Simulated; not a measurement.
Relaxed-ion elastic tensor of Ag in space group P6/mmm (No. 191; Ag on 2e, Ag on 2d, Ag on 3f) in GPa (Voigt order), the unnamed program at the PBEsol level (PAW); density 10.17 g/cm³, 17.61 Å³ per atom.

```
  161   92.0   59.5    0.0    0.0    0.0
 92.0    161   59.5    0.0    0.0    0.0
 59.5   59.5    200    0.0    0.0    0.0
  0.0    0.0    0.0  -60.8    0.0    0.0
  0.0    0.0    0.0    0.0  -60.8    0.0
  0.0    0.0    0.0    0.0    0.0   34.6
```

**Question.** Is the crystal mechanically stable?

**Answer.** No: the smallest eigenvalue of C is -60.8 GPa.

The start of the workflow was typed in or built on a structure type; neither database checked (COD, Materials Project) lists it. It is not the phase usual at ambient conditions (space group No. 225). The cell was relaxed with PBEsol under the symmetry of its start. At this level the phase is mechanically unstable. No spin polarisation was allowed. As this level gives no gap, shear constants depend on the k-mesh and smearing (Fermi–Dirac, 0.1 eV here).

Potentials: the earlier of the program's two PAW sets. The files were generated under PBE; for other functionals the program regenerates the frozen cores, and for LDA and PBEsol the local potential too.
